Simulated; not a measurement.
Li₂O:
```
CELL_PARAMETERS angstrom
      0.00000     2.28369     2.28369
      2.28369     0.00000     2.28369
      2.28369     2.28369     0.00000
ATOMIC_POSITIONS crystal
  O  0.00000 0.00000 0.00000
  Li 0.25000 0.25000 0.25000
  Li 0.75000 0.75000 0.75000
```

Relaxed with HSE06. Special points in fractions of this cell's reciprocal vectors: Γ (0.000, 0.000, 0.000); X (0.500, 0.000, 0.500); U (0.625, 0.250, 0.625); K (0.375, 0.375, 0.750); L (0.500, 0.500, 0.500); W (0.500, 0.250, 0.750).

Question: List the band energies nearest the valence-band maximum at these points for the unnamed program at the HSE06 level (PAW).

Answer: In eV from the valence-band maximum; about four levels below and three above (degenerate sets whole), none deeper than 8.9 eV; … stands for higher levels left out; points with the same levels are listed once.

```csv
k,below,above
Γ,0.00 0.00 0.00,7.19 …
X,-1.79 -1.53 -1.53,6.66 …
U,-2.19 -1.69 -1.20,8.34 13.99 …
L,-3.03 -0.50 -0.50,11.36 12.07 …
W,-1.96 -1.65 -1.65,8.99 12.65 …
```

Space group Fm-3m (anti-fluorite). The HSE06 relaxation kept the symmetry of its start. The hybrid was solved on an 8×8×8 mesh and the path; its band edges are the extreme levels among these.

Potentials: the later of the program's two PAW sets.
